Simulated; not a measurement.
Relaxed ZnSnO₃ (LiNbO3 type, space group R3c):

```
CELL_PARAMETERS angstrom
      2.67093     1.54206     4.73645
     -2.67093     1.54206     4.73645
      0.00000    -3.08413     4.73645
ATOMIC_POSITIONS crystal
  Zn 0.29375 0.29375 0.29375
  Zn 0.79375 0.79375 0.79375
  Sn 0.01220 0.01220 0.01220
  Sn 0.51220 0.51220 0.51220
  O  0.72372 0.11700 0.40362
  O  0.40362 0.72372 0.11700
  O  0.11700 0.40362 0.72372
  O  0.90362 0.61700 0.22372
  O  0.22372 0.90362 0.61700
  O  0.61700 0.22372 0.90362
```

The atoms are displaced by Q × the pattern below (from a DFPT mode at Γ, largest move 1; Q in Å), at fixed cell. It is one choice among 2 degenerate patterns.

```csv
atom,x,y,z
Zn1,0.273,-0.059,0.000
Zn2,0.273,0.059,0.000
Sn3,-0.193,0.302,0.000
Sn4,-0.193,-0.302,0.000
O5,0.292,0.580,0.760
O6,0.147,0.183,-0.163
O7,-0.124,0.507,-0.597
O8,-0.124,-0.507,0.597
O9,0.147,-0.183,0.163
O10,0.292,-0.580,-0.760
```

All values below come from PBE (plane waves to 420 eV, PAW, scalar-relativistic). k mesh 8×8×8 (Γ-centred), Fermi-Dirac smearing 0.05 eV. Energies are smeared free energies. ZnSnO3 was placed on the LiNbO3 prototype, a polar phase that is known from high-pressure synthesis; the cell here is the relaxed one, not a measured one. ZnSnO3 was relaxed with its symmetry unable to fall. The zero of ΔE is the undisplaced structure.

| Q (Å) | ΔE (meV/cell) |
|---|---|
| -0.2800 | 801 |
| -0.2333 | 555 |
| -0.1867 | withheld |
| -0.1400 | 199 |
| -0.0933 | 88 |
| -0.0467 | 22 |
| 0.0000 | 0 |
| 0.0467 | 22 |
| 0.0933 | 88 |
| 0.1400 | 199 |
| 0.1867 | withheld |
| 0.2333 | 555 |
| 0.2800 | 801 |

**Question.** Fit an even polynomial form (powers 2, 4) to the given rows and predict ΔE at Q = -0.1867.

**Answer.** Least squares on the 11 given rows: ΔE = (10140)·Q² + (1051)·Q⁴, in meV/cell with Q in Å; root-mean-square residual 0.3 meV/cell. At -0.1867 the fit gives 355 meV/cell; the calculation gives 354 meV/cell, so the interpolation is off by 1 (+0.3 %). The quadratic term alone would give 353 meV/cell.

(For displaced atoms, the force is minus the slope of the energy, and its curvature is a force constant, which sets phonon frequencies.)
